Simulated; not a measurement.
# HgPt: stiffness from a series of strains

```yaml
crystal:
  lattice:
    - [2.97100, 0.00000, 0.00000]
    - [0.00000, 2.97100, 0.00000]
    - [0.00000, 0.00000, 3.82500]
  atoms:
    - { symbol: Hg, position: [0.00000, 0.00000, 0.00000] }
    - { symbol: Pt, position: [0.50000, 0.50000, 0.50000] }
```

Atoms are numbered in the order listed.

The cell is COD entry 1523215, as deposited and not checked against the literature; nothing was relaxed.

No spin–orbit coupling, which matters for the heavy atoms here.

These are results of DFT, LDA, all-electron LAPW, scalar-relativistic, not measurements.

Sampling and basis: a Γ-centred 12×12×10 k mesh, Fermi–Dirac smearing of 0.03 eV, basis error target 0.5 meV/atom, no spin polarisation.

The strain is applied along the Cartesian axes of the cell as listed (the other components stay zero). Fractional coordinates are held (clamped ions).

σ is the change of stress from the unstrained cell, whose pressure is -1.65 GPa (positive in compression); in σ tension is positive, so slopes are stress–strain coefficients at that pressure. In a metal the k mesh adds noise.

Only quantities that a quadratic follows smoothly over the whole series are listed; rougher ones are left out.

```
εxx = εyy  σzz (GPa)  σxx (GPa)
  -0.0200      -7.72      -8.75
   0.0000       0.00       0.00
   0.0100       3.31       3.56
   0.0200       6.10       6.78
```

Problem. Fit the series and read off the stiffness at zero strain.

Solution. Least-squares fits y = p0 + p1 x + p2 x² to the rows give σzz (GPa): p1 = 346, p2 = -2100; σxx (GPa): p1 = 388, p2 = -2400. So C13 + C23 = 346 GPa and C11 + C12 = 388 GPa, for these axes.

Problem. One run, at εxx = εyy = -0.0100, is withheld. Predict its row.

Solution. The fits give -3.64, -4.15; the run gave -3.71, -4.06.

Time and hardware: 5 timed runs behind this (inputs of 2 atoms) took 65 s to 1.7 min of wall time each (median 82 s), on one thread of Intel Xeon Platinum 8488C (Sapphire Rapids). Launch command: `dft run input.yaml --threads 1 --pin off --max-ram 3072MiB --backend cpu --events-out ev --progress --plain --runs-dir out`. The hosts were shared, so the times are rough. The program was a development build.
